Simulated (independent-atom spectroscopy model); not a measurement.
X-ray reflectivity of TaN / SrTiO₃

Model calculation of the specular X-ray reflectivity by Parratt recursion with Névot-Croce roughness and Henke factors; no beam divergence or background; θ is the grazing angle of incidence, not 2θ. Photon energy 8047.8 eV; layers from the top.

```
 layer  density (g/cm³)  thickness (nm)  roughness of its top (nm)
   TaN            13.49            4.01                       0.52
SrTiO₃             5.12       substrate                       0.91
```

```csv
θ (°),log₁₀ R
0.1,-0.02
0.15,-0.02
0.2,-0.04
0.25,-0.05
0.3,-0.09
0.35,-0.29
0.4,-0.46
0.45,-0.61
0.5,-0.76
0.55,-0.92
0.6,-1.09
0.65,-1.25
0.7,-1.43
0.75,-1.62
0.8,-1.81
0.85,-2.02
0.9,-2.23
0.95,-2.45
1,-2.68
1.05,-2.90
1.1,-3.09
1.15,-3.25
1.2,-3.36
1.25,-3.43
1.3,-3.47
1.35,-3.51
1.4,-3.55
1.45,-3.59
1.5,-3.65
1.55,-3.72
1.6,-3.80
1.65,-3.89
1.7,-3.98
1.75,-4.08
1.8,-4.19
1.85,-4.30
1.9,-4.41
1.95,-4.53
2,-4.64
2.05,-4.74
2.1,-4.84
2.15,-4.94
2.2,-5.04
2.25,-5.13
2.3,-5.21
2.35,-5.30
2.4,-5.39
2.45,-5.48
2.5,-5.57
2.55,-5.66
2.6,-5.75
2.65,-5.84
2.7,-5.94
2.75,-6.04
2.8,-6.14
2.85,-6.24
2.9,-6.34
2.95,-6.44
3,-6.54
3.05,-6.64
```

The reflectivity stays below one half from 0.4° on. Away from its ends the grid shows no minima deeper than 0.02 in log₁₀ R, and log₁₀ R is -6.6 at 3.05°.
